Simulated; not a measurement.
Given:

MnO:
```cif
data_Mn2O2
_chemical_formula_sum 'Mn2 O2'
_space_group_name_H-M_alt 'P 1'
_space_group_IT_number 1
_cell_length_a 3.37185
_cell_length_b 3.37185
_cell_length_c 5.34186
_cell_angle_alpha 90.000
_cell_angle_beta 90.000
_cell_angle_gamma 120.000
loop_
_space_group_symop_operation_xyz
  'x, y, z'
loop_
_atom_site_label
_atom_site_type_symbol
_atom_site_fract_x
_atom_site_fract_y
_atom_site_fract_z
_atom_site_occupancy
Mn1 Mn 0.33333 0.66667 0.00652 1
Mn2 Mn 0.66667 0.33333 0.50652 1
O1 O 0.33333 0.66667 0.37991 1
O2 O 0.66667 0.33333 0.87991 1
```
The run is spin-polarised.

This is the r²SCAN-relaxed structure.

### Question
All from r²SCAN (plane waves, PAW), unless another level is named. Give the magnetic order.

### Answer
antiferromagnetic.

### Question
Predict the Bader charges.

### Answer
Mn +1.42, O -1.42 e.

Space group P6_3mc (wurtzite). The workflow started from an entry of the Crystallography Open Database (COD), which files this formula under 2 space groups. It is not the phase usual at ambient conditions (space group No. 225). Symmetry was held in the r²SCAN relaxation, as lowered by the spin order; whether a distortion lowers the energy is not shown. Magnetic state: antiferromagnetic, chosen from 2 collinear starts compared on an 11×11×6 k-mesh before the r²SCAN relaxation (ties went to the first, and starts can fall back to one state), not a proven ground state. Other orbital occupations within this spin state were not tried. No Hubbard U is applied.

Potentials: the later of the program's two PAW sets.
